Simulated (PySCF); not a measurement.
## CH3BrClIn (SMILES [CH3][In]([Cl])[Br]): values from several kinds of calculation

```tsv
quantity	value	level	conditions
dipole moment	3.62 D	PBE/def2-TZVP, PySCF	[1]
dipole moment	3.75 D	ωB97X/def2-TZVP, PySCF	[1]
highest occupied level	-6.95 eV	PBE/def2-TZVP, PySCF	[1]
highest occupied level	-10.52 eV	ωB97X/def2-TZVP, PySCF	[1]
mean static polarisability	86.6 bohr³	PBE/def2-TZVP, PySCF	[1]
mean static polarisability	81.4 bohr³	ωB97X/def2-TZVP, PySCF	[1]
orbital gap	4.11 eV	PBE/def2-TZVP, PySCF	[1]
orbital gap	10.46 eV	ωB97X/def2-TZVP, PySCF	[1]
```

[1] gas phase, geometry PBE-D3(BJ)/def2-SVP.

Each value carries the errors of the level beside it; levels differ from row to row.
